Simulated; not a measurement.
# Zn started in the widest void in zincblende BP, 65 atoms, charge +2

Computed with an electronic-structure code, DFT, PBEsol, PAW, plane waves.

Command:

```sh
dft run in.yaml --threads 2 --pin off --max-ram 20900MiB --runs-dir r --events-out ev --progress --plain --backend cuda --devices 0, --max-vram 18GiB
```

The input less its lattice and atoms:

```yaml
crystal:
  symmetry: { detect: false }
kpoints:
  mp_grid: { grid: [1, 1, 1], shift: [0.25, 0.25, 0.25] }
hamiltonian:
  xc: pbesol
total_charge: 2
scf:
  occupations: { method: fermi_dirac, width: 0.01 }
relax:
  f_tol: 0.03
  max_steps: 80
  escape_saddle: false
  adjacent_minimum: "off"
output:
  forces: true
  eigenvalues: true
  populations: true
  charged_corrections: { epsilon: 11 }
  write_density: true
  write_potential: true
  elf: true
  volumetric_format: npy
```

Start:

```
B P Zn
1.0
     9.04038    0.00000    0.00000
     0.00000    9.04038    0.00000
     0.00000    0.00000    9.04038
B P Zn
32 32 1
Direct
  0.99818 0.00146 0.99999
  0.99748 0.99300 0.49594
  0.00004 0.50050 0.00021
  0.99746 0.50214 0.50513
  0.50269 0.00004 0.99787
  0.49845 0.00173 0.49566
  0.49904 0.50390 0.99915
  0.49825 0.49988 0.49659
  0.25287 0.25198 0.99906
  0.24616 0.25018 0.49822
  0.24854 0.74916 0.99926
  0.25096 0.74898 0.49949
  0.75201 0.25105 0.00422
  0.75228 0.24883 0.49964
  0.74970 0.75114 0.99876
  0.75179 0.74789 0.49807
  0.24722 0.00148 0.24904
  0.24841 0.00085 0.74960
  0.25141 0.49573 0.25243
  0.25395 0.50362 0.75205
  0.74875 0.99892 0.24967
  0.75220 0.99720 0.75167
  0.75303 0.49825 0.25020
  0.75316 0.50189 0.75034
  0.99567 0.24698 0.25144
  0.99839 0.24727 0.75082
  0.99845 0.75135 0.24657
  0.00448 0.75548 0.75143
  0.49931 0.24943 0.25085
  0.50296 0.25333 0.75222
  0.50000 0.75182 0.25362
  0.50013 0.74572 0.75318
  0.12628 0.12838 0.12597
  0.12677 0.13065 0.62639
  0.12742 0.61973 0.12466
  0.12881 0.61883 0.62616
  0.62306 0.12216 0.12426
  0.62462 0.12186 0.62598
  0.62053 0.62704 0.12500
  0.62953 0.62561 0.62242
  0.37149 0.37928 0.12151
  0.37400 0.37578 0.62232
  0.37598 0.87594 0.12542
  0.37306 0.87609 0.62678
  0.87502 0.37974 0.12512
  0.87410 0.37520 0.62399
  0.87449 0.87676 0.12499
  0.87238 0.87441 0.62559
  0.36913 0.12567 0.37450
  0.37426 0.12367 0.87459
  0.37573 0.62385 0.37476
  0.37394 0.62617 0.87950
  0.87178 0.12414 0.37442
  0.87352 0.12462 0.87115
  0.87337 0.62288 0.37781
  0.87791 0.62518 0.87937
  0.12414 0.37631 0.37361
  0.12509 0.37399 0.87446
  0.12223 0.87645 0.37568
  0.12790 0.87262 0.87830
  0.62794 0.37658 0.37385
  0.62243 0.37571 0.87479
  0.62442 0.87264 0.37855
  0.62595 0.87456 0.86862
  0.37678 0.37457 0.37374
```

Steps:

| step | energy less the first (eV) | largest force component (eV/Å) |
| --- | --- | --- |
| start | 0.000 | 3.598 |
| 1 | -2.081 | 1.538 |
| 2 | -2.640 | 0.168 |
| 3 | -2.647 | 0.036 |
| 4 | -2.648 | 0.011 |

A structure on the way, about -2.64 eV from the start:

```xyz
65
Lattice="9.0404 0.0000 0.0000 0.0000 9.0404 0.0000 0.0000 0.0000 9.0404" Properties=species:S:1:pos:R:3 pbc="T T T"
B     9.0294    9.0314    9.0310
B     9.0276    9.0276    4.5163
B     9.0294    4.5159    9.0306
B     9.0169    4.5403    4.5394
B     4.5169    9.0309    9.0287
B     4.5360    9.0218    4.5376
B     4.5356    4.5402    9.0175
B     4.5902    4.5860    4.5896
B     2.2330    2.2326    9.0109
B     2.1931    2.1965    4.5733
B     2.2536    6.7824    9.0303
B     2.2398    6.8030    4.5411
B     6.7831    2.2569    9.0314
B     6.8034    2.2403    4.5411
B     6.7815    6.7839    9.0356
B     6.7878    6.7917    4.5209
B     2.2316    9.0114    2.2326
B     2.2548    9.0299    6.7872
B     2.1987    4.5719    2.1959
B     2.2396    4.5417    6.8047
B     6.7839    9.0306    2.2569
B     6.7813    9.0370    6.7811
B     6.8041    4.5439    2.2381
B     6.7916    4.5217    6.7920
B     9.0080    2.2338    2.2331
B     9.0292    2.2553    6.7840
B     9.0291    6.7861    2.2570
B     9.0356    6.7840    6.7851
B     4.5675    2.2007    2.1914
B     4.5396    2.2415    6.8049
B     4.5398    6.8067    2.2398
B     4.5206    6.7922    6.7924
P     1.1173    1.1202    1.1190
P     1.0951    1.0959    5.6835
P     1.0958    5.6790    1.0997
P     1.1245    5.6614    5.6603
P     5.6790    1.0967    1.0992
P     5.6591    1.1269    5.6604
P     5.6579    5.6615    1.1250
P     5.6926    5.6932    5.6933
P     3.3850    3.3853    1.0172
P     3.3955    3.3973    5.7651
P     3.3898    7.9089    1.1148
P     3.3947    7.9145    5.6669
P     7.9088    3.3922    1.1165
P     7.9135    3.3936    5.6672
P     7.9095    7.9120    1.1271
P     7.9121    7.9134    5.6596
P     3.3816    1.0170    3.3842
P     3.3912    1.1163    7.9085
P     3.4006    5.7653    3.3970
P     3.3939    5.6690    7.9147
P     7.9084    1.1149    3.3914
P     7.9084    1.1266    7.9100
P     7.9110    5.6696    3.3949
P     7.9143    5.6606    7.9165
P     1.0138    3.3837    3.3869
P     1.1143    3.3902    7.9084
P     1.1161    7.9079    3.3907
P     1.1245    7.9105    7.9125
P     5.7667    3.3988    3.3958
P     5.6644    3.3949    7.9135
P     5.6659    7.9156    3.3943
P     5.6598    7.9150    7.9127
Zn    3.3980    3.3952    3.4001
```

End:

```
B P Zn
1.0
     9.04038    0.00000    0.00000
     0.00000    9.04038    0.00000
     0.00000    0.00000    9.04038
B P Zn
32 32 1
Direct
  0.99893 0.99909 0.99909
  0.99902 0.99917 0.49960
  0.99898 0.49958 0.99913
  0.99733 0.50197 0.50195
  0.49944 0.99913 0.99916
  0.50181 0.99748 0.50196
  0.50177 0.50194 0.99751
  0.50756 0.50767 0.50778
  0.24667 0.24682 0.99652
  0.24335 0.24349 0.50491
  0.24954 0.75047 0.99901
  0.24760 0.75280 0.50231
  0.75031 0.24969 0.99904
  0.75266 0.24775 0.50235
  0.74988 0.75003 0.99972
  0.75107 0.75124 0.49999
  0.24668 0.99651 0.24683
  0.24955 0.99904 0.75045
  0.24317 0.50496 0.24337
  0.24764 0.50230 0.75280
  0.75031 0.99902 0.24972
  0.74991 0.99969 0.75006
  0.75261 0.50229 0.24780
  0.75106 0.49998 0.75123
  0.99635 0.24684 0.24683
  0.99889 0.24971 0.75047
  0.99885 0.75047 0.24970
  0.99955 0.75005 0.75005
  0.50477 0.24339 0.24346
  0.50218 0.24774 0.75283
  0.50212 0.75277 0.24778
  0.49982 0.75124 0.75123
  0.12372 0.12390 0.12386
  0.12166 0.12183 0.62836
  0.12158 0.62848 0.12171
  0.12468 0.62572 0.62567
  0.62826 0.12180 0.12173
  0.62556 0.12482 0.62568
  0.62552 0.62570 0.12481
  0.62986 0.63001 0.62999
  0.37393 0.37419 0.11196
  0.37607 0.37615 0.63821
  0.37500 0.87484 0.12338
  0.37533 0.87546 0.62683
  0.87465 0.37519 0.12338
  0.87530 0.37550 0.62683
  0.87486 0.87506 0.12491
  0.87539 0.87555 0.62565
  0.37403 0.11203 0.37412
  0.37501 0.12341 0.87480
  0.37594 0.63822 0.37611
  0.37533 0.62690 0.87539
  0.87468 0.12342 0.37512
  0.87488 0.12497 0.87500
  0.87525 0.62689 0.37544
  0.87537 0.62572 0.87550
  0.11184 0.37424 0.37407
  0.12326 0.37518 0.87478
  0.12326 0.87485 0.37512
  0.12478 0.87507 0.87499
  0.63808 0.37611 0.37618
  0.62673 0.37551 0.87543
  0.62670 0.87545 0.37544
  0.62555 0.87553 0.87550
  0.37602 0.37623 0.37606
```

The calculation finished and met its thresholds.

Time: 13 s of wall time on one NVIDIA H100 with 2 processor threads, on a host shared with other runs; peak host memory 1.1 GiB.

Problem. How much energy did the relaxation gain, and which atom moved most?

Solution. 2.65 eV in 4 steps, from a start with small random displacements (neighbours that lie too close to an added atom are first pushed off); atom 8 (B) moved 0.15 Å, the median atom 0.04 Å (drift of the whole cell removed).

The one k point has no symmetry partners, which can distort the end along one axis.
